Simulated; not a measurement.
Polymorphs of AlPd, each relaxed with PBE in a plane-wave PAW code:

A: rock salt (Fm-3m)
a = 5.130 Å, b = 5.130 Å, c = 5.130 Å, α = 90.00°, β = 90.00°, γ = 90.00°

| atom | site | symmetry | x | y | z |
|---|---|---|---|---|---|
| Pd | 4a | m-3m | 0.0000 | 0.0000 | 0.0000 |
| Al | 4b | m-3m | 0.5000 | 0.5000 | 0.5000 |

B: Cmcm
a = 2.827 Å, b = 10.087 Å, c = 4.257 Å, α = 90.00°, β = 90.00°, γ = 90.00°

| atom | site | symmetry | x | y | z |
|---|---|---|---|---|---|
| Al | 4c | m2m | 0.0000 | 0.3480 | 0.2500 |
| Pd | 4c | m2m | 0.0000 | 0.0911 | 0.2500 |

C: CsCl type (Pm-3m)
a = b = c = 3.076 Å, α = β = γ = 90.00°

```tsv
atom	site	symmetry	x	y	z
Pd	1a	m-3m	0.0000	0.0000	0.0000
Al	1b	m-3m	0.5000	0.5000	0.5000
```

Task: Rank these by energy per atom at 0 K (lowest first), as PBE gives it.

Result: C (+0 meV/atom), B (+148 meV/atom), A (+443 meV/atom)

Built on a structure type that need not be the filed one of that space group: C. Typed or built starts, not in the databases checked: A; B. Standing as an ambient phase not checked: C. All cells were relaxed under the symmetry of their starts (and spin orders); stability against distortions was not tested throughout. Rows with no word on spin ran without spin polarisation. Spin–orbit coupling is left out wherever it is not named.

Energies hold the estimated change up to a 700 eV cutoff; steps of a few meV lie near the error of the meshes.

Potentials: the later of the program's two PAW sets.
